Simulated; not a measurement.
The relaxed structure here is a generated cell of ScF3: the first start was made by placing the elements on the sites of a structure type, and the end was not matched to a known phase here, so it may be hypothetical.

One starting cell of ScF$_{3}$ (a generated trial cell of ScF3 in the AFLOW prototype A3B_cI8_229_b_a (as in H3S)) was relaxed twice with the program (plane waves, PAW, scalar-relativistic): with PBEsol at 420 eV and with PBE at 420 eV. The PBEsol result:

```cif
data_F3Sc
_chemical_formula_sum 'F3 Sc1'
_space_group_name_H-M_alt 'P 1'
_space_group_IT_number 1
_cell_length_a 3.81684
_cell_length_b 3.81684
_cell_length_c 3.81684
_cell_angle_alpha 109.471
_cell_angle_beta 109.471
_cell_angle_gamma 109.471
loop_
_space_group_symop_operation_xyz
  'x, y, z'
loop_
_atom_site_label
_atom_site_type_symbol
_atom_site_fract_x
_atom_site_fract_y
_atom_site_fract_z
_atom_site_occupancy
F1 F 0.00000 0.50000 0.50000 1
F2 F 0.50000 0.50000 0.00000 1
F3 F 0.50000 0.00000 0.50000 1
Sc1 Sc 0.00000 0.00000 0.00000 1
```

```
quantity                          PBEsol    PBE
--------------------------------  ------  -----
space group                        Im-3m  Im-3m
volume (Å³/atom)                   10.70  11.15
a (Å)                              4.407  4.468
gap (eV, no spin-orbit coupling)    1.94   1.95
```

Both levels end in the same structure; PBE's volume is 4.2 % larger; its gap is the same within 0.05 eV. Neither column is exact.

No spin polarisation in the result.

The run could not lower the symmetry of its start; a shaken copy of this end point relaxes with PBEsol to Cmcm (No. 63), 0.824 eV/atom lower.

The program is a code for electronic structure.
